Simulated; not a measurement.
# InGa2O and its competing phases

Method: DFT PBE, scalar-relativistic, plane waves, PAW. All cells share a 420 eV cutoff and Γ-centred k meshes spaced at most about 0.3 Å⁻¹ (about 0.25 or finer for metals, 2π included). No spin polarisation.

Formation energies are uncorrected and refer to the elements' standard structures at the same level (O₂ as a molecule).

These are static total energies at zero pressure. In InGa2O P-4m2 an odd number of electrons in the primitive cell allows no gap without spin; a larger cell or a magnetic state could open one.

The competitors are the elements and 11 reference phases of this chemical system (from databases or known types, among them Ga2O, Ga2O3, GaO, In2O, In2O3, In3Ga, InGa, InGa3), relaxed at the same level; other known phases may be missing.

The candidate was reached from: ZnGeP2 type (P-4m2).

```yaml
crystal:
  lattice:
    - [3.03730, 0.00000, 0.00000]
    - [0.00000, 3.03730, 0.00000]
    - [0.00000, 0.00000, 8.42595]
  atoms:
    - { symbol: In, position: [0.50000, 0.50000, 0.50000] }
    - { symbol: Ga, position: [0.00000, 0.50000, 0.16674] }
    - { symbol: Ga, position: [0.50000, 0.00000, 0.83326] }
    - { symbol: O, position: [0.00000, 0.00000, 0.00000] }
```

Task: Into what would it decompose?

Result: Its formation energy is -0.553 eV/atom. The lowest competing mixture at this composition is this:

| phase | space group | source | share of atoms | ΔE_f (eV/atom) |
| --- | --- | --- | --- | --- |
| In | - | element | 0.2500 | -0.0017 |
| Ga | - | element | 0.3333 | -0.0013 |
| Ga2O3 | C2/m (No. 12) | Materials Project | 0.4167 | -1.823 |

The lowest database cells of In (-0.0017) and Ga (-0.0013) lie slightly below the reference, hence the non-zero entries.

The mixture lies at -0.761 eV/atom, and the candidate lies 0.21 eV/atom above it. The candidate matches no cell in the subsets of the Crystallography Open Database and the Materials Project at hand. A phase this far over the hull is unlikely to be made.
